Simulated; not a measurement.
A run. Input:

Input:
```yaml
crystal:
  lattice:
    - [2.161285459, 1.2478187415, 3.6815882187]
    - [-2.161285459, 1.2478187415, 3.6815882187]
    - [0.0, -2.4956374831, 3.6815882187]
  atoms:
    - { symbol: Sb, position: [0.2361508579, 0.2361508579, 0.2361508579] }
    - { symbol: Sb, position: [0.7638491421, 0.7638491421, 0.7638491421] }
kpoints:
  mp_grid: { grid: [12, 12, 12] }
  band_path:
    path:
      - [[0.0, 0.0, 0.0], [0.5, 0.5, 0.5], [0.7567487549, 0.2432512451, 0.5]]  # Γ-T-H_2
      - [[0.5, -0.2432512451, 0.2432512451], [0.5, 0.0, 0.0], [0.0, 0.0, 0.0], [0.3716256226, -0.3716256226, 0.0]]  # H_0-L-Γ-S_0
      - [[0.6283743774, 0.0, 0.3716256226], [0.5, 0.0, 0.5], [0.0, 0.0, 0.0]]  # S_2-F-Γ
    npoints: 16
basis: { xc_grid: 2 }
hamiltonian:
  xc: pbe
  dispersion: d3bj
  pseudopotentials: { kind: paw }
scf:
  n_extra_bands: 8
  convergence: { dr2_threshold: 0.0000000001 }
  occupations: { method: gaussian, width: 0.05 }
checkpoint: { write: metal.run }
output:
  forces: true
  stress: true
  eigenvalues: true
  cutoff_correction: 700 eV
  dos:
    e_range: [-15.0, 12.0]
    de: 0.05
    nscf_kmesh: { grid: [18, 18, 18] }
    projected: { site_lists: { cell: [Sb] } }
```

Output (shortened):

```
Pseudopotential: Sb, paw, valence charge 15
Functional definition: PBE
Crystal: 2 atoms, lattice volume = 59.573 Å³
Basis set: ecut = 420 eV, 1183 PW (Γ), exchange–correlation on 60×60×60 points (8 copies of the dense FFT grid, shifted against one another)
Bands: 23, of which v1, the nominal top of the filled ones, is band 15 counted from 1 (14 counted from 0)
Symmetry: 12 space group operations
Space group: R-3m (ITA 166), of the structure as read, at distance tolerance 3.9e-5 Å
k-points: 189 of 1728
SCF iter   1: F=—  HF=-12969.907569 eV  |F-HF|=—  |Δ(HF+E_count)|=         —  Δρ=1.91e-3  dr2=2.26e-3  ethr=1.77e-3  ⟨swp⟩=7.3  Hψ=23991  notcnv=0  defer=80
preconditioner: auto → Kerker (q_TF=auto, 2.434 Å⁻¹)
SCF iter   2: F=—  HF=-12969.906185 eV  |F-HF|=—  |Δ(HF+E_count)|=   1.38e-3  Δρ=1.06e-3  dr2=5.51e-4  ethr=7.53e-6  ⟨swp⟩=2.4  Hψ=8717  notcnv=0  defer=241
SCF iter   3: F=—  HF=-12969.906231 eV  |F-HF|=—  |Δ(HF+E_count)|=   4.66e-5  Δρ=3.83e-4  dr2=6.90e-5  ethr=1.84e-6  ⟨swp⟩=2.5  Hψ=6279  notcnv=0  defer=241
SCF iter   4: F=—  HF=-12969.906244 eV  |F-HF|=—  |Δ(HF+E_count)|=   1.30e-5  Δρ=1.41e-4  dr2=1.01e-5  ethr=2.30e-7  ⟨swp⟩=3.0  Hψ=6262  notcnv=0  defer=241
SCF iter   5: F=—  HF=-12969.906245 eV  |F-HF|=—  |Δ(HF+E_count)|=   4.48e-7  Δρ=2.63e-5  dr2=7.12e-7  ethr=3.36e-8  ⟨swp⟩=2.0  Hψ=6610  notcnv=0  defer=241
SCF iter   6: F=—  HF=-12969.906245 eV  |F-HF|=—  |Δ(HF+E_count)|=   5.32e-7  Δρ=1.15e-5  dr2=8.19e-8  ethr=2.37e-9  ⟨swp⟩=2.0  Hψ=4722  notcnv=0  defer=241
SCF iter   7: F=—  HF=-12969.906245 eV  |F-HF|=—  |Δ(HF+E_count)|=   2.45e-8  Δρ=2.55e-6  dr2=5.42e-9  ethr=2.73e-10  ⟨swp⟩=2.6  Hψ=6242  notcnv=0  defer=241
SCF iter   8: F=—  HF=-12969.906245 eV  |F-HF|=—  |Δ(HF+E_count)|=   2.47e-9  Δρ=6.85e-7  dr2=5.14e-10  ethr=1.81e-11  ⟨swp⟩=2.5  Hψ=5667  notcnv=0  defer=241
SCF iter   9: F=-12969.906245 eV  HF=-12969.906245 eV  |F-HF|=1.82e-11  |Δ(HF+E_count)|=  1.98e-10  Δρ=2.78e-7  dr2=6.49e-11  ethr=1.00e-12  ⟨swp⟩=10.3  Hψ=20569  notcnv=0
SCF 1 converged in 9 iterations: F = -12969.906245 eV  dr2 = 6.49e-11
NSCF: frozen V_eff on 115 k-points
NSCF: frozen V_eff on 580 k-points
SCF converged after 9 iterations
Free energy (F): -12969.906245 eV
Harris-Foulkes:  -12969.906245 eV  (|F-HF|=1.82e-11)
Internal energy: -12969.906114 eV  (E = F + TS)
E sigma→0 (E₀):  -12969.906180 eV
Entropy (-TS):   -0.000131 eV (-0.066 meV/atom)
Estimated correction to a cutoff of 700 eV: -0.002941 eV
Fermi energy:    10.212139 eV
--- Per-component energies (eV) ---
  E_band       = -332.844461
  E_kinetic    = 414.220103
  E_local      = -3161.119367  (includes V_loc(G=0)·N_el)
  E_nonlocal   = 724.390571
  E_hartree    = 1435.539772
  E_xc         = -277.107130
  E_vxc        = -192.792747  (∫ρ·V_xc dr)
  E_paw        = -9150.583489  (= ΣΔE_a)
  E_vpaw       = -988.622521  (= ΣTr[D̂ρ^β])
  E_aug_tail   = -0.000003  (compensation charges beyond the density's cutoff)
  E_ewald      = -2954.287363
  E_disp       = -0.959209  (pairwise vdW)
  E_smearing   = -0.000131  (= −TS)
  E_closure    = 0.000000  (closes the sum)
  Σ components = -12969.906245   (vs F -12969.906245, Δ=0.00e0)
  [band-id]    e_kinetic+e_local+e_nonlocal+2·e_hartree+e_vxc+e_vpaw+e_augmentation_tail = -332.844419   (vs E_band -332.844461, Δ=4.22e-5)
--- Forces (eV/Å), atoms counted from 1 ---
  atom   1  Sb     0.00000000     0.00000000     0.00054756
  atom   2  Sb     0.00000000     0.00000000    -0.00054756
  max |Σ_I F_I| component: 9.25e-18 eV/Å
--- Stress (GPa, compression-positive) ---
        0.000595       0.000000       0.000000
        0.000000       0.000595       0.000000
        0.000000       0.000000      -0.006726
  P = ⅓ Tr σ = -0.0018 GPa (-0.018 kbar)
--- Band table (eV; the first three rows and the last of 189) ---
  k-point 0: bands = ["-19.1764", "-19.1764", "-19.0890", "-19.0890", "-19.0687", "-18.9782", "-18.9782", "-18.9719", "-18.8960", "-18.8960", "-2.4828", "5.5506", "8.2845", "8.4387", "8.4387", "12.6241", "13.0922", "13.0922", "15.2617", "15.2617", "15.3914", …
  k-point 1: bands = ["-19.1731", "-19.1723", "-19.0875", "-19.0868", "-19.0669", "-18.9800", "-18.9795", "-18.9737", "-18.9003", "-18.8995", "-2.4056", "5.1717", "8.3091", "8.4307", "8.6223", "12.5266", "12.8614", "12.8677", "14.9736", "15.2848", "15.3028", …
  k-point 2: bands = ["-19.1637", "-19.1603", "-19.0833", "-19.0804", "-19.0615", "-18.9852", "-18.9838", "-18.9786", "-18.9123", "-18.9095", "-2.1749", "4.3055", "8.3327", "8.4165", "8.9860", "12.1464", "12.2951", "12.3307", "14.8429", "15.4001", "15.6333", …
  k-point 188: bands = ["-19.1147", "-19.1147", "-19.0655", "-19.0655", "-19.0429", "-18.9959", "-18.9959", "-18.9957", "-18.9626", "-18.9626", "-0.7172", "1.0953", "9.0074", "9.0074", "9.8393", "10.2066", "10.2066", "11.1837", "17.6269", "19.3351", …
```

Cost: very roughly 80 core-seconds on shared cores.

The PBE+D3(BJ) relaxation kept the symmetry of its start. Spin–orbit coupling is left out wherever it is not named.

Potentials: the later of the program's two PAW sets.

The program is a plane-wave DFT code.
